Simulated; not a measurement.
## Ca₂Al₉Ir₃: Quadrupolar parameters

The cell is a refined structure from the COD, atoms as given.

Space group Cmcm (No. 63); a = 12.9550, b = 7.5834, c = 9.6175 Å.

```csv
site,Wyckoff,site symmetry,x,y,z
Ca,8g,..m,0.3388,0.3330,0.2500
Al5,16h,1,0.6670,0.6680,0.0696
Al13,8g,..m,0.6062,0.9409,0.2500
Al17,8f,m..,0.5000,0.8352,0.5453
Al21,4c,m2m,0.5000,0.6295,0.2500
Ir23,8e,2..,0.3288,0.0000,0.0000
Ir27,4a,2/m..,0.0000,0.0000,0.0000
```

One atom of each set is listed; the run and its k-mesh use a cell of 28 atoms with edges of 7.51, 7.51, 9.62 Å.

Computed with an electronic-structure code: DFT, PBE, plane waves and PAW, scalar-relativistic, 420 eV cutoff, Γ-centred 5×5×4 k-points, Fermi–Dirac smearing 0.05 eV.

Conventions: |V_zz| ≥ |V_yy| ≥ |V_xx|, η = (V_xx − V_yy)/V_zz, C_Q = eQV_zz/h.

43Ca: I = 7/2, Q = -40.80 mb; Al-27: I = 5/2, Q = 146.6 mb; 193Ir: I = 3/2, Q = 751.0 mb. Q values from Pyykkö, Mol. Phys. 116, 1328 (2018).

```json
{"site": "Ca", "atoms": "4", "first shell": "11 Al at 3.06–3.14 Å, 6 Ir at 3.43–3.49 Å", "V_xx, V_yy, V_zz (10²¹ V/m²)": "0.11, 0.48, -0.59", "η": "0.64", "C_Q (MHz)": "0.582"}
{"site": "Al5", "atoms": "8", "first shell": "3 Ir at 2.54–2.61 Å, 5 Al at 2.74–2.88 Å, 3 Ca at 3.07–3.09 Å", "V_xx, V_yy, V_zz (10²¹ V/m²)": "-1.35, -1.36, 2.71", "η": "0.01", "C_Q (MHz)": "9.61"}
{"site": "Al13", "atoms": "4", "first shell": "2 Ir at 2.59 Å, 8 Al at 2.73–3.26 Å, 2 Ca at 3.06–3.12 Å", "V_xx, V_yy, V_zz (10²¹ V/m²)": "0.091, 2.08, -2.17", "η": "0.92", "C_Q (MHz)": "-7.70"}
{"site": "Al17", "atoms": "4", "first shell": "3 Ir at 2.58 Å, 8 Al at 2.65–3.26 Å, 2 Ca at 3.14 Å", "V_xx, V_yy, V_zz (10²¹ V/m²)": "-2.16, -2.36, 4.52", "η": "0.04", "C_Q (MHz)": "16.0"}
{"site": "Al21", "atoms": "2", "first shell": "2 Ir at 2.60 Å, 8 Al at 2.73–3.24 Å, 2 Ca at 3.07 Å", "V_xx, V_yy, V_zz (10²¹ V/m²)": "0.18, 1.82, -2.01", "η": "0.82", "C_Q (MHz)": "-7.11"}
{"site": "Ir23", "atoms": "4", "first shell": "8 Al at 2.54–2.61 Å", "V_xx, V_yy, V_zz (10²¹ V/m²)": "-0.81, -2.61, 3.42", "η": "0.53", "C_Q (MHz)": "62.1"}
{"site": "Ir27", "atoms": "2", "first shell": "8 Al at 2.58–2.60 Å", "V_xx, V_yy, V_zz (10²¹ V/m²)": "2.14, 6.00, -8.14", "η": "0.47", "C_Q (MHz)": "-148"}
```

With no gap above 0.1 eV, as in a metal, the gradients can converge slowly in k. Spin–orbit coupling is left out, which by the program's warning shifts gradients at and beside heavy atoms such as Ir by some per cent, and by up to a factor of two.

Cost: the run behind this (28 atoms in its input) took 1.8 min of wall time on 2 threads of Intel Xeon at 2.5 GHz (Skylake/Cascade Lake), with a peak memory of 1.7 GiB. The command was `dft run input.yaml --threads 2 --pin off --max-ram 5120MiB --backend cpu --events-out ev --progress --plain --runs-dir out`. The host was shared, so the time is rough. The program was a development build.
